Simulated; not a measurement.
NbAs (NbAs type, space group I4_1md)

```xyz
4
Lattice="-1.7368 1.7368 5.8744 1.7368 -1.7368 5.8744 1.7368 1.7368 -5.8744" Properties=species:S:1:pos:R:3 pbc="T T T"
Nb     0.0000     0.0000    11.7357
Nb     0.0000     1.7368     2.9241
As     0.0000     0.0000     4.9005
As     1.7368     0.0000     1.9633
```

E(V) scan at fixed shape, V₀ the volume above. The atoms relax within the cell's symmetry.

Calculation: PBE (plane waves to 420 eV, PAW, scalar-relativistic). k mesh 19×19×19 (Γ-centred), Fermi-Dirac smearing 0.05 eV. E stands for the smeared free energy. At this level the bands of NbAs touch or barely overlap. NbAs is run without spin polarisation. NbAs was relaxed with its symmetry unable to fall. Relaxed NbAs has the space group of a phase filed in the COD or a table of measured cells, and wasn't matched to it further. ΔE is measured from the relaxed starting cell.

Problem. Predict the ΔE (kJ/mol of atoms) at V/V₀ = 0.840, 0.936, 0.968, 1.032, 1.160.

Solution. 
| V/V₀ | ΔE (kJ/mol of atoms) |
|---|---|
| 0.840 | 30.5 |
| 0.936 | 4.0 |
| 0.968 | 0.9 |
| 1.032 | 0.8 |
| 1.160 | 17.0 |

(Under strain, the slope of the energy per volume gives the stress and its curvature an elastic modulus.)
